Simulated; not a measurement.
An input (plane waves, PAW) for RaF2 in the MoSi2-type structure that has something wrong with it:

```yaml
crystal:
  lattice:
    - [-1.8863514162, 1.8863514162, 3.9910197239]
    - [1.8863514162, -1.8863514162, 3.9910197239]
    - [1.8863514162, 1.8863514162, -3.9910197239]
  Atoms:
    - { symbol: Ra, position: [0.0, 0.0, 0.0] }
    - { symbol: F, position: [0.3415224079, 0.3415224079, 0.0] }
    - { symbol: F, position: [0.6584775921, 0.6584775921, 0.0] }
basis:
  ecutwfc: 600
  ecutrho_ratio: 5
kpoints:
  mp_grid: { grid: [8, 8, 8] }
hamiltonian:
  xc: pbe
scf:
  occupations: { method: gaussian, width: 0.05 }
  max_iter: 75
output:
  forces: true
  stress: true
```

Launched as:
```sh
dft run input.yaml --threads 2 --pin off --max-ram 3072MiB --backend cpu --events-out ev --progress --plain --runs-dir out
```

Q: What is wrong with it?

A: A misspelt key. Against the sound input: crystal.atoms: "atoms" → "Atoms" (the cap on iterations is only a precaution).

What the program printed:

```
Error: YAML parse error: error: line 6 column 3: unknown field `Atoms`, expected one of checkpoint, saddle_side, structure_sha256, lattice, periodic, space_group, setting, atoms, reduce_to_primitive, conventional_axes, supercell, defects, symmetry, host
```

The input was refused before any iteration.  The run before the change (PBE, 600 eV, 8×8×8 mesh) gave:

| run | P (GPa) | gap on the mesh (eV) | cell moment (μB) | largest force component (eV/Å) |
| --- | --- | --- | --- | --- |
| sound | 0.0 | 4.68 | – | 0.001 |

This is a trial structure; measured cells of the compound in the Crystallography Open Database are in space group Fm-3m.

Of that run: Semilocal functionals underestimate band gaps, commonly by a third or more.
